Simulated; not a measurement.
In$_{2}$TeO$_{2}$ (P-3m1), relaxed and computed with several functionals (plane waves, PAW).

```json
[
 {"functional": "r²SCAN", "a (Å)": "3.796", "c (Å)": "7.039", "V (Å³/atom)": "17.57", "ΔH_f (eV/atom)": "-1.09", "B₀ by P(V) fit (GPa)": "99.5"},
 {"functional": "PBEsol", "a (Å)": "3.742", "c (Å)": "7.187", "V (Å³/atom)": "17.44", "ΔH_f (eV/atom)": "-0.95", "B₀ by P(V) fit (GPa)": "96.1"},
 {"functional": "PBE", "a (Å)": "[?]", "c (Å)": "[?]", "V (Å³/atom)": "[?]", "ΔH_f (eV/atom)": "[?]", "B₀ by P(V) fit (GPa)": "[?]"}
]
```

**Question.** Complete the blanks.

**Answer.** 
- PBE, a (Å): 3.805
- PBE, c (Å): 7.276
- PBE, V (Å³/atom): 18.25
- PBE, ΔH_f (eV/atom): -0.89
- PBE, B₀ by P(V) fit (GPa): 82.0

Typed or built starts, not in the databases checked: In2TeO2, P-3m1 (In on 2d, Te on 1b, O on 2d). All cells were relaxed under the symmetry of their starts (and spin orders); stability against distortions was not tested throughout. Scalar-relativistic: spin–orbit coupling is off unless named, which matters more the heavier the elements.

Potentials: the later of the program's two PAW sets.

The program is a plane-wave DFT code.

Formation energies count from the lowest solids of the elements computed at the same level, not from gases.
